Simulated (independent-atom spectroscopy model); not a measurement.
## X-ray reflectivity of CdTe / MoSe₂ / AlN / Si

Calculated: specular X-ray reflectivity by Parratt recursion with Névot-Croce roughness and Henke factors; no beam divergence or background; θ is the grazing angle of incidence, not 2θ. Photon energy 10000 eV; layers from the top.

```
layer  density (g/cm³)  thickness (nm)  roughness of its top (nm)
 CdTe             5.81            5.58                        0.4
MoSe₂             6.45            4.31                        0.3
  AlN                3            41.4                       0.34
   Si             2.33       substrate                       0.67
```

(θ (°), log₁₀ R): (0.070, -0.02), (0.090, -0.02), (0.110, -0.03), (0.130, -0.04), (0.150, -0.05), (0.170, -0.06), (0.190, -0.07), (0.210, -0.17), (0.230, -0.21), (0.250, -0.37), (0.270, -0.43), (0.290, -0.63), (0.310, -0.78), (0.330, -0.94), (0.350, -1.28), (0.370, -1.51), (0.390, -1.81), (0.410, -2.51), (0.430, -2.67), (0.450, -2.86), (0.470, -2.59), (0.490, -2.24), (0.510, -2.23), (0.530, -2.21), (0.550, -2.09), (0.570, -2.12), (0.590, -2.24), (0.610, -2.26), (0.630, -2.30), (0.650, -2.50), (0.670, -2.67), (0.690, -2.74), (0.710, -2.99), (0.730, -3.38), (0.750, -3.49), (0.770, -3.67), (0.790, -3.90), (0.810, -3.55), (0.830, -3.43), (0.850, -3.44)

The reflectivity stays below one half from 0.25° on. Away from its ends the grid shows 2 minima deeper than 0.02 in log₁₀ R, and log₁₀ R is -3.4 at 0.85°. Above the critical angle this step would barely resolve the fastest fringes.
